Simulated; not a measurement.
ScF₃:
```
ScF3
1.0
    4.02048     0.00000     0.00000
    0.00000     4.02048     0.00000
    0.00000     0.00000     4.02048
Sc F
1 3
Direct
  0.00000   0.00000   0.00000
  0.00000   0.00000   0.50000
  0.50000   0.00000   0.00000
  0.00000   0.50000   0.00000
```

Relaxed with PBEsol. Special points in fractions of this cell's reciprocal vectors: Γ (0.000, 0.000, 0.000); X (0.000, 0.500, 0.000); M (0.500, 0.500, 0.000); R (0.500, 0.500, 0.500).

Question: List the band energies nearest the valence-band maximum at these points for PBEsol in a plane-wave PAW code.

Answer: In eV from the valence-band maximum; about four levels below and three above (degenerate sets whole), none deeper than 8.9 eV; points with the same levels are listed once.

```csv
k,below,above
Γ,-0.57 -0.57 -0.57 -0.53 -0.53 -0.53,6.26 6.26 6.26
X,-1.14 -1.14 -0.69 -0.54 -0.54,6.30 7.15 7.15
M,-1.12 -1.12 -0.93 -0.93 0.00,7.19 7.19 7.82
R,-2.23 -2.23 -2.23 0.00 0.00 0.00,7.86 7.86 7.86
```

Space group Pm-3m (ReO3 type). The workflow started from a Materials Project entry (that database holds measured and hypothetical structures alike); the Crystallography Open Database files this formula in space group No. 221, but the cells were not matched. Its standing as an ambient phase is unchecked. The PBEsol relaxation kept the symmetry of its start; whether a distortion lowers the energy is not shown. The run is not spin-polarised.

Potentials: the later of the program's two PAW sets.
